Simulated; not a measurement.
The cell whose phonons are given is a generated cell of ScSi: the first start was made by placing the elements on the sites of a structure type, and the end was not matched to a known phase here, so it may be hypothetical.

Phonons of a relaxed structure of ScSi by density-functional perturbation theory (low response-accuracy setting, no LO–TO term) at Γ and zone-boundary points with q components 0 or ½ of the primitive reciprocal vectors. Method: PBE (plane waves to 420 eV, PAW, scalar-relativistic). Γ-centred k-mesh 18×18×18, Fermi–Dirac smearing 0.05 eV. The values are rounded to 5 cm⁻¹; in metals and narrow-gap cells they move by 10 % and more with mesh and smearing.

```yaml
crystal:
  lattice:
    - [-1.58261, 2.26088, 2.72283]
    - [1.58261, -2.26088, 2.72283]
    - [1.58261, 2.26088, -2.72283]
  atoms:
    - { symbol: Sc, position: [0.50000, 0.00000, 0.50000] }
    - { symbol: Si, position: [0.00000, 0.50000, 0.50000] }
```

Space group Immm (No. 71).

```json
[
 {"q": "Γ", "wavenumbers (cm⁻¹; i marks imaginary)": "0 (×3), 235, 320, 355"},
 {"q": "S (½, 0, 0)", "wavenumbers (cm⁻¹; i marks imaginary)": "165, 190, 195, 215, 255, 310"},
 {"q": "R (0, ½, 0)", "wavenumbers (cm⁻¹; i marks imaginary)": "115, 180, 220, 250, 265, 305"},
 {"q": "T (½, ½, 0)", "wavenumbers (cm⁻¹; i marks imaginary)": "150i, 40, 205, 280, 330, 340"}
]
```

Problem. What do these wavenumbers say about the structure?

Solution. It is dynamically unstable: imaginary modes at T (½, ½, 0) (150i cm⁻¹).

Problem. The atoms are displaced along the most unstable mode at T (½, ½, 0) (largest move 0.15 Å) and cell and atoms are relaxed. What results?

Solution. The pattern moves Sc by 0.55, Si by 1.00 (largest amplitude of each element, relative to the largest of all) and lowers the symmetry to C2/m (No. 12) in a cell of 4 atoms. On relaxation it does not go back: it reaches C2/m (No. 12), 0.10 eV/atom below the parent; volume +0.2 %.

ScSi is taken in the monoclinic space group C2/m (No. 12), Pearson symbol mS8. Lattice parameters: a = 5.4646 Å, b = 5.5375 Å, c = 5.3810 Å, α = 90.00°, β = 106.33°, γ = 90.00°. Sc on 4i has 6 Si at 2.725–2.812 Å and 2 Sc at 3.256–3.383 Å and 3 Sc at 3.558–3.671 Å. Si on 4i is surrounded by 1 Si at 2.384 Å and 6 Sc at 2.725–2.812 Å. (Neighbours: up to the widest gap in distance over summed covalent radii, below 1.35, at either atom; cation-cation and far metal-metal contacts left out.)
(The calculation used a cell of 4 atoms; values per cell refer to that cell.)

No spin polarisation in the result.
